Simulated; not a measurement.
MgO:
```cif
data_Mg2O2
_chemical_formula_sum 'Mg2 O2'
_space_group_name_H-M_alt 'P63/mmc'
_space_group_IT_number 194
_space_group_name_Hall '-P 6c 2c'
_cell_length_a 3.49433
_cell_length_b 3.49433
_cell_length_c 4.19509
_cell_angle_alpha 90.000
_cell_angle_beta 90.000
_cell_angle_gamma 120.000
loop_
_atom_site_label
_atom_site_type_symbol
_atom_site_symmetry_multiplicity
_atom_site_Wyckoff_symbol
_atom_site_fract_x
_atom_site_fract_y
_atom_site_fract_z
_atom_site_occupancy
Mg1 Mg 2 c 0.33333 0.66667 0.25000 1
O1 O 2 d 0.66667 0.33333 0.25000 1
```

Relaxed at zero pressure with PBEsol in a plane-wave PAW code.

Question: The volume is raised by 3 % and shape and atoms relax at that volume. What pressure results, and how do the axes share the change?

Answer: -3.6 GPa; a 1.0 %, b 1.0 %, c 0.9 %; the energy rises by 4 meV/atom.

Question: The gap sampled on the k-mesh is 3.28 eV before. And after?

Answer: 3.13 eV.

Question: Give the new structure.

Answer: 
Space group P6₃/mmc (No. 194); a = b = 3.5308 Å, c = 4.2320 Å, α = β = 90.00°, γ = 120.00°

```
atom  site  symmetry       x       y       z
----  ----  --------  ------  ------  ------
Mg      2c      -6m2  0.3333  0.6667  0.2500
O       2d      -6m2  0.6667  0.3333  0.2500
```

The phase is kept; no other phase was compared at this pressure.

Space group P6_3/mmc. The first step of the workflow began from a Materials Project structure, measured or hypothetical; the Crystallography Open Database copy checked does not list it. It is not the phase usual at ambient conditions (space group No. 225). The cell was relaxed with PBEsol under the symmetry of its start; phonons on a q-mesh show no instability.

Potentials: the earlier of the program's two PAW sets. The files were generated under PBE; for other functionals the program regenerates the frozen cores, and for LDA and PBEsol the local potential too.
